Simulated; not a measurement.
Input file for the unnamed code:

Unnamed-code input:
```yaml
crystal:
  lattice:
    - [6.1389154897, 0.0, 0.0]
    - [-3.0694577448, 5.3164567657, 0.0]
    - [0.0, 0.0, 2.9357196342]
  atoms:
    - { symbol: Ni, position: [0.7624247973, 0.7624247973, 0.0] }
    - { symbol: Ni, position: [0.0, 0.2375752027, 0.0] }
    - { symbol: Ni, position: [0.2375752027, 0.0, 0.0] }
    - { symbol: Ni, position: [0.3810938278, 0.3810938278, 0.5] }
    - { symbol: Ni, position: [0.0, 0.6189061722, 0.5] }
    - { symbol: Ni, position: [0.6189061722, 0.0, 0.5] }
    - { symbol: Ge, position: [0.6666666667, 0.3333333333, 0.0] }
    - { symbol: Ge, position: [0.3333333333, 0.6666666667, 0.0] }
    - { symbol: B, position: [0.0, 0.0, 0.5] }
kpoints:
  mp_grid: { grid: [8, 8, 14] }
  band_path:
    path:
      - [[0.0, 0.0, 0.0], [0.5, 0.0, 0.0], [0.3333333333, 0.3333333333, 0.0], [0.0, 0.0, 0.0], [0.0, 0.0, 0.5], [0.5, 0.0, 0.5], [0.3333333333, 0.3333333333, 0.5], [0.0, 0.0, 0.5]]  # Γ-M-K-Γ-A-L-H-A
      - [[0.5, 0.0, 0.5], [0.5, 0.0, 0.0]]  # L-M
      - [[0.3333333333, 0.3333333333, 0.5], [0.3333333333, 0.3333333333, 0.0]]  # H-K
    npoints: 12
hamiltonian:
  xc: r2scan
  pseudopotentials: { paw: { folder: ./paw }, kind: paw }
scf:
  n_extra_bands: 18
  convergence: { dr2_threshold: 0.0000000001 }
  occupations: { method: gaussian, width: 0.05 }
checkpoint: { write: metal.run }
output:
  forces: true
  stress: true
  eigenvalues: true
  cutoff_correction: 700 eV
  dos:
    e_range: [-15.0, 12.0]
    de: 0.05
    nscf_kmesh: { grid: [12, 12, 21] }
    projected: { site_lists: { cell: [B, Ge, Ni] } }
```

Output (shortened):

```
Pseudopotentials: kind: paw
Pseudopotential: Ni, paw, valence charge 18
Pseudopotential: Ge, paw, valence charge 14
Pseudopotential: B, paw, valence charge 3
Functional definition: r2SCAN
Crystal: 9 atoms, lattice volume = 95.814 Å³
Basis set: ecut = 500 eV, 2423 PW (Γ), exchange–correlation on 180×180×96 points (64 copies of the dense FFT grid, shifted against one another)
Bands: 88, of which v1, the nominal top of the filled ones, is band 70 counted from 1 (69 counted from 0)
Symmetry: 12 space group operations
Space group: P-62m (ITA 189), of the structure as read, at distance tolerance 4.6e-5 Å
k-points: 80 of 896 (time reversal used)
PAW frozen core: Ni, regenerated for the run's functional
PAW frozen core: Ge, regenerated for the run's functional
PAW frozen core: B, regenerated for the run's functional
Initial density: superposition of atomic densities (chi_scale 0.1, normalization cell, long waves kept (reshape's long-wave potential 0.01 eV rms))
Initial wavefunctions: pseudopotential atomic-orbital guess
Eigensolver: davidson
Functional: x = r2scan, c = r2scan; τ floored in thin density (d = 2e-4 eV/Å³)
SCF iter   1: F=—  HF=-43838.889226 eV  |F-HF|=—  |Δ(HF+E_count)|=         —  Δρ=1.31e-1  dr2=1.64e1  dr2_τ=5.00e-1  ethr=3.10e-3  ⟨swp⟩=4.5  Hψ=27624  notcnv=0  defer=24
all-band conjugate gradients solve this SCF's bands
preconditioner: auto → Kerker (q_TF=auto, 2.903 Å⁻¹)
SCF iter   2: F=—  HF=-43837.817686 eV  |F-HF|=—  |Δ(HF+E_count)|=    1.07e0  Δρ=8.13e-2  dr2=4.93e0  dr2_τ=8.64e-2  ethr=3.10e-3  ⟨swp⟩=3.1  Hψ=14836  notcnv=0  defer=894
SCF iter   3: F=—  HF=-43837.053599 eV  |F-HF|=—  |Δ(HF+E_count)|=   7.64e-1  Δρ=4.16e-2  dr2=2.51e0  dr2_τ=7.74e-3  ethr=3.10e-3  ⟨swp⟩=3.0  Hψ=11201  notcnv=0  defer=899
SCF iter   4: F=—  HF=-43837.111360 eV  |F-HF|=—  |Δ(HF+E_count)|=   5.78e-2  Δρ=8.21e-2  dr2=5.83e0  dr2_τ=1.16e-2  ethr=1.80e-3  ⟨swp⟩=3.0  Hψ=9852  notcnv=0  defer=899  recentre
SCF iter   5: F=—  HF=-43836.640992 eV  |F-HF|=—  |Δ(HF+E_count)|=   4.70e-1  Δρ=1.19e-2  dr2=1.87e-1  dr2_τ=8.39e-4  ethr=1.80e-3  ⟨swp⟩=3.0  Hψ=9324  notcnv=0  defer=882
SCF iter   6: F=—  HF=-43836.639101 eV  |F-HF|=—  |Δ(HF+E_count)|=   1.89e-3  Δρ=2.68e-3  dr2=9.79e-3  dr2_τ=7.09e-4  ethr=1.34e-4  ⟨swp⟩=3.0  Hψ=11083  notcnv=0  defer=873
SCF iter   7: F=—  HF=-43836.634256 eV  |F-HF|=—  |Δ(HF+E_count)|=   4.84e-3  Δρ=3.25e-3  dr2=5.82e-3  dr2_τ=3.19e-5  ethr=7.04e-6  ⟨swp⟩=2.0  Hψ=9969  notcnv=0  defer=873
SCF iter   8: F=—  HF=-43836.636779 eV  |F-HF|=—  |Δ(HF+E_count)|=   2.52e-3  Δρ=1.38e-3  dr2=1.30e-3  dr2_τ=1.22e-5  ethr=4.18e-6  ⟨swp⟩=2.0  Hψ=8903  notcnv=0  defer=873
SCF iter  17: F=-43836.636956 eV  HF=-43836.636956 eV  |F-HF|=7.28e-12  |Δ(HF+E_count)|=  4.51e-10  Δρ=3.70e-7  dr2=8.82e-11  dr2_τ=2.41e-12  ethr=1.00e-12  ⟨swp⟩=9.9  Hψ=41314  notcnv=0
SCF 1 converged in 17 iterations: F = -43836.636956 eV  dr2 = 8.82e-11
NSCF: frozen V_eff on 111 k-points
NSCF: frozen V_eff on 209 k-points
SCF converged after 17 iterations
Free energy (F): -43836.636956 eV
Harris-Foulkes:  -43836.636956 eV  (|F-HF|=7.28e-12)
Internal energy: -43836.633501 eV  (E = F + TS)
E sigma→0 (E₀):  -43836.635228 eV
Entropy (-TS):   -0.003455 eV (-0.384 meV/atom)
Estimated correction to a cutoff of 700 eV: -0.015413 eV
Fermi energy:    17.521951 eV
--- Per-component energies (eV) ---
  E_band       = -1938.986920
  E_kinetic    = 2289.293925
  E_local      = -20580.270327  (includes V_loc(G=0)·N_el)
  E_nonlocal   = -231.068945
  E_hartree    = 11039.260582
  E_xc         = -821.552935
  E_vxc        = -1149.697852  (∫ρ·V_xc dr)
  E_paw        = -14167.341773  (= ΣΔE_a)
  E_vpaw       = -4420.706683  (= ΣTr[D̂ρ^β])
  E_aug_tail   = 0.002950  (compensation charges beyond the density's cutoff)
  E_vtau       = 74.939599  (kinetic-family band-sum trace: ∫τ·v_τ [+ j·A + Jᵃ·Aᵃ] dr)
  E_ewald      = -21360.966608
  E_core_change = -3.990368  (= ΣΔE_core)
  E_smearing   = -0.003455  (= −TS)
  E_closure    =  0.000000  (closes the sum)
  Σ components = -43836.636956   (vs F -43836.636956, Δ=0.00e0)
  [band-id]    e_kinetic+e_local+e_nonlocal+2·e_hartree+e_vxc+e_vpaw+e_augmentation_tail+e_vtau = -1938.986170   (vs E_band -1938.986920, Δ=7.51e-4)
--- Forces (eV/Å), atoms counted from 1 ---
  atom   1  Ni    -0.00014151    -0.00024510     0.00000000
  atom   2  Ni    -0.00014151     0.00024510     0.00000000
  atom   3  Ni     0.00028302     0.00000000     0.00000000
  atom   4  Ni    -0.00003207    -0.00005555     0.00000000
  atom   5  Ni    -0.00003207     0.00005555     0.00000000
  atom   6  Ni     0.00006414     0.00000000     0.00000000
  atom   7  Ge     0.00000000     0.00000000     0.00000000
  atom   8  Ge     0.00000000     0.00000000     0.00000000
  atom   9  B      0.00000000     0.00000000     0.00000000
  max |Σ_I F_I| component: 1.26e-16 eV/Å
--- Stress (GPa, compression-positive) ---
       -0.004041       0.000000       0.000000
        0.000000      -0.004041       0.000000
        0.000000       0.000000       0.002716
  P = ⅓ Tr σ = -0.0018 GPa (-0.018 kbar)
  The stress holds the Pulay correction. Without it, at fixed plane waves, as pw.x and ABINIT print it: P = -0.1361 GPa
  The stress includes an estimate of the error left by incomplete SCF convergence (largest component -0.0002 GPa).
--- Band table (eV; the first three rows and the last of 80) ---
  k-point 0: bands = ["-89.2971", "-89.2890", "-89.2890", "-89.1656", "-89.1656", "-89.1651", "-48.3599", "-48.2973", "-48.2973", "-48.2092", "-48.1990", "-48.1990", "-48.1575", "-48.1575", "-48.1457", "-48.1188", "-48.1187", "-48.1187", "-48.0921", "-48.0921", "-48.0737", "-47.9918", "-47.9838", "-47.9838", "-7.8052", "-7.7939", "-7.7106", "-7.7106", "-7.7057", "-7.7057", "-7.6906", "-7.6906", "-7.6819", "-7.6819", "4.2665", "7.0021", "7.9269", "10.9471", "10.9471", "11.3955", "11.3955", "13.4419", "13.4419", "13.8457", "13.8578", "14.4365", "14.6488", "14.6754", "14.6754", "15.0032", "15.0032", "15.1166", "15.1166", "15.6989", "15.6989", "15.8872", "15.8872", "15.9516", "16.0738", "16.0866", "16.0866", "16.3170", "16.3170", "16.3821", "16.4686", "16.8663", "16.8774", "16.8774", "16.9405", "16.9521", "16.9521", "20.7410", "21.5229", "21.5229", "23.1388", "24.2101", "24.3783", "24.3783", "25.5953", "27.4065", "27.4065", "28.0474", "28.3630", "28.9037", "29.5621", "29.5621", "29.9948", "30.4274"]
  k-point 1: bands = ["-89.2970", "-89.2890", "-89.2890", "-89.1656", "-89.1656", "-89.1651", "-48.3597", "-48.2974", "-48.2974", "-48.2080", "-48.1990", "-48.1990", "-48.1589", "-48.1589", "-48.1461", "-48.1198", "-48.1190", "-48.1190", "-48.0919", "-48.0919", "-48.0757", "-47.9914", "-47.9839", "-47.9839", "-7.7992", "-7.7879", "-7.7128", "-7.7128", "-7.7083", "-7.7083", "-7.6903", "-7.6903", "-7.6815", "-7.6815", "4.3580", "7.0697", "7.9845", "11.0286", "11.0286", "11.4659", "11.4659", "13.4577", "13.4577", "13.7212", "13.8766", "14.4394", "14.6037", "14.6247", "14.6247", "14.8940", "14.8940", "15.2092", "15.2092", "15.6094", "15.6094", "15.8735", "15.9302", "15.9917", "15.9917", "16.1146", "16.1146", "16.3517", "16.3517", "16.4626", "16.5761", "16.8082", "16.8603", "16.8603", "16.9615", "16.9615", "17.0612", "20.2473", "21.5733", "21.5733", "23.2081", "23.6580", "24.4808", "24.4808", "24.5562", "27.4358", "27.4358", "28.2710", "29.0715", "29.0715", "29.1646", "29.7864", "30.1425", "30.1425"]
  k-point 2: bands = ["-89.2967", "-89.2888", "-89.2888", "-89.1655", "-89.1655", "-89.1650", "-48.3592", "-48.2974", "-48.2974", "-48.2045", "-48.1990", "-48.1990", "-48.1626", "-48.1626", "-48.1471", "-48.1228", "-48.1197", "-48.1197", "-48.0915", "-48.0915", "-48.0813", "-47.9901", "-47.9841", "-47.9841", "-7.7822", "-7.7708", "-7.7189", "-7.7189", "-7.7151", "-7.7151", "-7.6897", "-7.6897", "-7.6806", "-7.6806", "4.6308", "7.2705", "8.1535", "11.2652", "11.2652", "11.6675", "11.6675", "13.4640", "13.4973", "13.4973", "13.7999", "14.4227", "14.4597", "14.5250", "14.5250", "14.7502", "14.7502", "15.2650", "15.2650", "15.5214", "15.5214", "15.6888", "15.7580", "16.0982", "16.0982", "16.1921", "16.1921", "16.4657", "16.4657", "16.4730", "16.7568", "16.8364", "16.8364", "16.8745", "16.9949", "16.9949", "17.2545", "19.1420", "21.6928", "21.6928", "22.5928", "22.8879", "23.4747", "24.7584", "24.7584", "27.3438", "27.3438", "27.4862", "27.4862", "28.4933", "28.7820", "28.7820", "30.2462", "30.2713"]
  k-point 79: bands = ["-89.2951", "-89.2879", "-89.2878", "-89.1648", "-89.1648", "-89.1646", "-48.3569", "-48.2965", "-48.2959", "-48.2029", "-48.2021", "-48.1854", "-48.1847", "-48.1663", "-48.1557", "-48.1544", "-48.1184", "-48.1172", "-48.1155", "-48.0901", "-48.0900", "-47.9904", "-47.9892", "-47.9781", "-7.7602", "-7.7555", "-7.7538", "-7.7489", "-7.6896", "-7.6857", "-7.6846", "-7.6729", "-7.6726", "-7.6723", "8.4147", "8.5676", "9.3123", "10.7347", "10.9244", "11.1926", "13.2682", "13.3495", "13.4080", "13.4724", "13.5128", "13.7869", "14.3807", "14.4454", "14.5172", "14.5536", "14.5578", "14.7730", "14.7856", "15.3414", "15.3678", "15.3958", "15.5231", "16.3236", "16.3657", "16.3820", "16.4089", "16.5635", "16.7008", "16.7231", "16.7507", "16.7678", "16.8790", "16.8855", "16.9890", "17.0604", "19.0761", "19.5617", "19.6608", "19.9462", "20.0246", "21.6365", "22.4322", "23.6502", "23.8851", "24.4056", "24.9103", "25.0708", "25.2868", "26.5880", "26.6946", "26.9336", "27.1425", "27.3688"]
  band table: 88 of 88 bands, residual norms ≤ 1.0e-3 eV
```

Cost: very roughly 10 core-minutes on shared cores.

The first step of the workflow began from a Materials Project structure, measured or hypothetical; the Crystallography Open Database copy checked does not list it. Its standing as an ambient phase is unchecked. The cell was relaxed with r²SCAN under the symmetry of its start; whether a distortion lowers the energy is not shown. No spin polarisation was allowed. Scalar-relativistic: spin–orbit coupling is off unless named, which matters more the heavier the elements.

Potentials: the earlier of the program's two PAW sets. The files were generated under PBE; for other functionals the program regenerates the frozen cores, and for LDA and PBEsol the local potential too.

The unnamed code is a plane-wave DFT program.
